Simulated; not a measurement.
Given:

NiO:
```
CELL_PARAMETERS angstrom
      0.00000     2.59968     2.59968
      2.59968     0.00000     2.59968
      2.59968     2.59968     0.00000
ATOMIC_POSITIONS crystal
  Ni 0.00000 0.00000 0.00000
  O  0.25000 0.25000 0.25000
  Ni 0.50000 0.50000 0.50000
  O  0.75000 0.75000 0.75000
```
The run is spin-polarised.

This is the PBE-relaxed structure.

Q: All from DFT-PBE with PAW potentials, unless another level is named. Give the magnetic order.

A: antiferromagnetic.

Space group Pm-3m (CsCl type). A made-up cell: these elements were put on the sites of a structure type; neither database checked (COD, Materials Project) lists it. It is not the phase usual at ambient conditions (space group No. 225). Symmetry was held in the PBE relaxation, as lowered by the spin order; its stability against distortions is not shown here. Magnetic state: antiferromagnetic, chosen from 3 collinear starts compared on coarse meshes (ties went to the first, and starts can fall back to one state), not a proven ground state. Other orbital occupations within this spin state were not tried. No Hubbard U is applied.

Potentials: the later of the program's two PAW sets.
